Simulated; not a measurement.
# Two-dimensional Zr₂NS₂, first-principles data

Zr2NS2:
```yaml
crystal:
  lattice:
    - [3.43935, 0.00000, 0.00000]
    - [-1.71968, 2.97857, 0.00000]
    - [0.00000, 0.00000, 38.00000]
  atoms:
    - { symbol: S, position: [0.33333, 0.66667, 0.42465] }
    - { symbol: Zr, position: [0.66667, 0.33333, 0.46598] }
    - { symbol: N, position: [0.00000, 0.00000, 0.50000] }
    - { symbol: Zr, position: [0.33333, 0.66667, 0.53402] }
    - { symbol: S, position: [0.66667, 0.33333, 0.57535] }
```
Free-standing layer in the xy plane with vacuum along z and no interaction between images.

Method: plane-wave PAW PBE. Lattice and atoms are relaxed at this level; other levels are named.

Structure:

- In-plane lattice = a = 3.439 Å
- Distance between the outermost nuclei = 5.73 Å

Electronic structure:

- Electronic character: metallic
- Work function: 5.79 eV
- Gap with spin–orbit coupling: none

Phonons:

- Highest zone-centre frequency = 13.76 THz
- Dynamical stability at Γ = no clearly imaginary mode

Space group P-3m1 (M2XT2 MXene (fcc sites)-type). The layer was typed in or built on a layer type; whether it exists free-standing was not checked. The cell was relaxed with PBE under the symmetry of its start. The workflow began spin-polarised and lost its moments. As this level gives no gap, phonon frequencies hold no LO–TO term and depend on the k-mesh and smearing (Fermi–Dirac, 0.1 eV here). Spin–orbit coupling is left out wherever it is not named.

Potentials: the later of the program's two PAW sets.
